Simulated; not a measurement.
## Sr3Ti2O3: a first pass over candidate cells

Theory: DFT PBE, scalar-relativistic, plane waves, PAW. Each cell gets a short relaxation within its symmetry: 420 eV, a coarse mesh through Γ, smearing of 0.2 eV, at most 16 steps to 0.08 eV/Å and 0.8 GPa. Magnetic atoms start with parallel moments. Energies are free energies per atom, good to about 0.1 eV/atom between metallic cells, end volumes are rough, and groups of ends are read at 0.1 Å.

The candidates are structure types from databases with the species swapped and random cells on Wyckoff sites, with guessed sizes. Not shown: 7 further candidates, unfinished, in doubt or set aside.

| # | made from | sites | V start (Å³/atom) |
| --- | --- | --- | --- |
| 1 | Li3Ag3Ge2 cell (Pmmm) | Sr 2t, 1b; Ti 2q; O 1d, 1e, 1g | 18.0 |
| 2 | Ce2In3Sn3 cell (Pmmm) | Sr 1e, 1d, 1b; Ti 2q; O 2t, 1g | 17.4 |
| 3 | Ti3In3Rh2 cell (P-62m) | Sr 3g; Ti 2c; O 3f | 17.7 |
| 4 | random sites (P6/mmm) | Sr 3g; Ti 2c; O 1b, 2d | 18.8 |
| 5 | random sites (P-4m2) | Sr 2g, 1d; Ti 2f; O 1b, 2e | 17.6 |
| 6 | Ce2In3Sn3 cell (Pmmm) | Sr 2t, 1g; Ti 2q; O 1e, 1d, 1b | 17.4 |
| 7 | random sites (R-3m) | Sr 6c, 3b; Ti 6c; O 9d | 22.6 |
| 8 | random sites (P-6m2) | Sr 1c, 1d, 1f; Ti 1e, 1b; O 2g, 1a | 21.5 |
| 9 | random sites (P-6m2) | Sr 1e, 1b, 1d; Ti 2i; O 1c, 2g | 17.7 |
| 10 | random sites (R-3m) | Sr 9e; Ti 3a, 3b; O 9d | 19.7 |
| 11 | Fe3Ni3Pt2 cell (Pmmm) | Sr 2t, 1e; Ti 2q; O 1g, 1b, 1d | 18.5 |
| 12 | random sites (P6/mmm) | Sr 2d, 1a; Ti 2c; O 2e, 1b | 22.2 |
| 13 | random sites (I4/mmm) | Sr 4e, 2b; Ti 4c; O 4d, 2a | 19.9 |

Question: What does the screen give?

Answer: The lowest end, though stopped early, has space group P-62m (No. 189) and 22.9 Å³/atom; only candidate 3 reaches it. The lowest start before relaxing, candidate 7, ends close behind. 1 other end lies within 0.1 eV/atom of it, so the top isn't resolved yet.

```csv
#,E start (eV/atom),E end (eV/atom),end group,V end (Å³/atom),finished,same end as
3,2.18,0.00,P-62m,22.9,stopped early,-
7,0.86,0.06,R-3m,26.2,stopped early,-
6,1.63,0.33,Pmmm,19.4,stopped early,-
11,1.72,0.33,Pmmm,19.2,stopped early,6
1,1.67,0.34,Pmmm,18.8,stopped early,6
5,0.96,0.47,P4/mmm,21.8,yes,-
2,1.65,0.52,Pmmm,19.0,stopped early,-
13,1.04,0.80,I4/mmm,17.6,yes,-
4,3.59,0.89,P6/mmm,34.1,yes,-
10,1.87,0.92,Pm-3m,18.8,yes,-
9,2.06,1.30,P-6m2,23.8,stopped early,-
8,1.99,1.60,P-6m2,34.4,yes,-
12,1.99,1.97,P6/mmm,24.1,yes,-
```

Energies count from the lowest end; groups are read at 0.1 Å. Cells stopped early, at the step cap or the time limit, are upper bounds. Ends are matched loosely, so a merged end can be a slightly distorted copy, and ends listed apart can be strained forms of one structure.

Other magnetic orders may lie lower. The runs shown took about 71 CPU minutes on Arm Neoverse V1, a shared host. Some structure types and database cells were kept out of the candidates from the start, so a known form may be missing.
